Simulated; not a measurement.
IrO$_{2}$:
```
IrO2
1.0
    4.48685     0.00000     0.00000
    0.00000     4.48685     0.00000
    0.00000     0.00000     3.16239
Ir O
2 4
Direct
  0.50000   0.50000   0.50000
  0.00000   0.00000   0.00000
  0.69128   0.69128   0.00000
  0.30872   0.30872   0.00000
  0.80872   0.19128   0.50000
  0.19128   0.80872   0.50000
```

Relaxed with r²SCAN. Special points in fractions of this cell's reciprocal vectors: Γ (0.000, 0.000, 0.000); X (0.000, 0.500, 0.000); M (0.500, 0.500, 0.000); Z (0.000, 0.000, 0.500); R (0.000, 0.500, 0.500); A (0.500, 0.500, 0.500).

**Question.** List the band energies nearest the Fermi level at these points for r²SCAN (plane waves, PAW).

**Answer.** In eV from the Fermi level; about four levels below and three above (degenerate sets whole), none deeper than 8.9 eV; points with the same levels are listed once.

| k | below | above |
|---|---|---|
| Γ | -2.47 -2.47 -2.47 -2.40 -2.23 | 1.13 1.29 4.66 4.66 |
| X | -1.33 -1.33 -0.30 -0.30 | 4.06 4.06 4.07 4.07 |
| M | -2.55 -2.55 -2.43 -2.43 | 0.21 0.21 2.94 2.94 |
| Z | -2.05 -2.05 -0.72 -0.72 | 0.26 0.26 2.71 2.71 |
| R | -2.80 -2.80 -1.95 -1.95 | 0.56 0.56 1.53 1.53 |
| A | -1.26 -1.26 -0.50 -0.50 | 2.66 2.66 3.69 3.69 |

Space group P4_2/mnm (rutile). The r²SCAN relaxation kept the symmetry of its start. No spin polarisation was allowed. Scalar-relativistic: spin–orbit coupling is off unless named, which matters more the heavier the elements.

Potentials: the earlier of the program's two PAW sets. The files were generated under PBE; for other functionals the program regenerates the frozen cores, and for LDA and PBEsol the local potential too.
